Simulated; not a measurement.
# Computed properties of SiC₃

SiC3:
```xyz
4
Lattice="2.7834 0.0000 0.0000 0.0000 2.7834 0.0000 0.0000 0.0000 4.0971" Properties=species:S:1:pos:R:3 pbc="T T T"
C      0.0000     0.0000     0.0000
C      0.0000     1.3917     3.2342
Si     1.3917     1.3917     2.0485
C      1.3917     0.0000     0.8629
```

Space group P-4m2 (No. 115); conventional cell a = 2.783 Å, b = 2.783 Å, c = 4.097 Å, α = 90.00°, β = 90.00°, γ = 90.00°.

Method: PBEsol (plane waves, PAW). The cell and atoms are relaxed at this level. Other levels are named where they apply.

**Cell and energy**

* **Volume per atom**: 7.94 Å³
* **Density**: 3.35 g/cm³
* **Formation energy from the elements (no fitted shifts)**: 0.43 eV/atom

**Electronic structure**

- Band gap: 1.15 eV (indirect)
- Valence-band maximum: at Γ
- Conduction-band minimum: on the M–Γ line, 15 % of the way from M (4 equivalent valleys)
- Smallest direct gap on the standard path: 1.64 eV
- Electron effective mass: 0.40, 0.44, 0.64 mₑ (principal values)
- Hole effective mass, band 1 of 2 at the edge: 0.54 along z (mₑ)
- Hole effective mass, band 2 of 2 at the edge: 0.21 along x, 0.54 along z (mₑ)
- HSE06 gap on the PBEsol cell: 2.22 eV

**Mechanics**

- Bulk modulus (Birch–Murnaghan fit) = 287 GPa
- Pressure derivative B′ = 3.9
- Elastic constants (relaxed ions, GPa) = C11 = 655, C12 = 26.2, C13 = 144, C33 = 683, C44 = 308, C66 = 177
- Mechanical stability = stable (all eigenvalues of C positive)
- Hill bulk and shear moduli = 289 and 264 GPa
- Young's modulus = 607 GPa
- Poisson's ratio = 0.15
- Debye temperature from the elastic constants = 1450 K
- Piezoelectric stress constants (proper, relaxed ions, C/m²) = e15 = 0.22, e24 = -0.22, e31 = -0.21, e32 = 0.21

**Dielectric response**

- Electronic dielectric constant ε∞ (DFPT) = 7.16 (xx = yy), 7.33 (zz)
- Static dielectric constant ε0 (ions relaxed, cell fixed) = 9.05 (xx = yy), 8.52 (zz)
- Born charges (a third of the trace) = C -1.68 to +0.87, Si +2.49 e
- Largest static χ(2) component = 15 pm/V

**Phonons**

- Highest zone-centre frequency (without LO–TO term): 1050 cm^-1
- Zone-centre stability: no imaginary mode at Γ

The start of the workflow was typed in or built on a structure type; neither database checked (COD, Materials Project) lists it. Whether it is the stable phase at ambient conditions was not checked. Symmetry was held in the PBEsol relaxation. Its formation energy is positive at this level, so the cell may be metastable or incomplete. Signs of piezoelectric constants follow the polarity of the cell as given. The references are the lowest solids computed at this level, not always the standard phases.

Potentials: the earlier of the program's two PAW sets. The files were generated under PBE; for other functionals the program regenerates the frozen cores, and for LDA and PBEsol the local potential too.
